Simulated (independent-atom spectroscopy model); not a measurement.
# X-ray reflectivity of Au / VO₂ / Al₂O₃

Calculated: specular X-ray reflectivity by Parratt recursion with Névot-Croce roughness and Henke factors; no beam divergence or background; θ is the grazing angle of incidence, not 2θ. Photon energy 10000 eV; layers from the top.

```csv
layer,density (g/cm³),thickness (nm),roughness of its top (nm)
Au,18.23,6.32,0.83
VO₂,4.47,21.4,0.58
Al₂O₃,3.95,substrate,0.69
```

```
θ (°)  log₁₀ R
 0.08    -0.01
 0.11    -0.02
 0.14    -0.02
 0.17    -0.03
  0.2    -0.04
 0.23    -0.05
 0.26    -0.07
 0.29    -0.11
 0.32    -0.14
 0.35    -0.19
 0.38    -0.25
 0.41    -0.32
 0.44    -0.42
 0.47    -0.55
  0.5    -0.71
 0.53    -0.90
 0.56    -1.13
 0.59    -1.42
 0.62    -1.78
 0.65    -2.21
 0.68    -2.84
 0.71    -3.81
 0.74    -3.09
 0.77    -2.73
  0.8    -2.57
 0.83    -2.49
 0.86    -2.45
 0.89    -2.46
 0.92    -2.53
 0.95    -2.63
 0.98    -2.74
 1.01    -2.87
 1.04    -3.06
 1.07    -3.30
  1.1    -3.58
 1.13    -3.90
 1.16    -4.31
 1.19    -4.81
 1.22    -4.83
 1.25    -4.54
 1.28    -4.34
 1.31    -4.20
 1.34    -4.11
 1.37    -4.08
  1.4    -4.10
 1.43    -4.16
 1.46    -4.23
 1.49    -4.31
 1.52    -4.42
 1.55    -4.57
```

The reflectivity stays below one half from 0.41° on. Away from its ends the grid shows 2 minima deeper than 0.02 in log₁₀ R, and log₁₀ R is -4.6 at 1.55°.
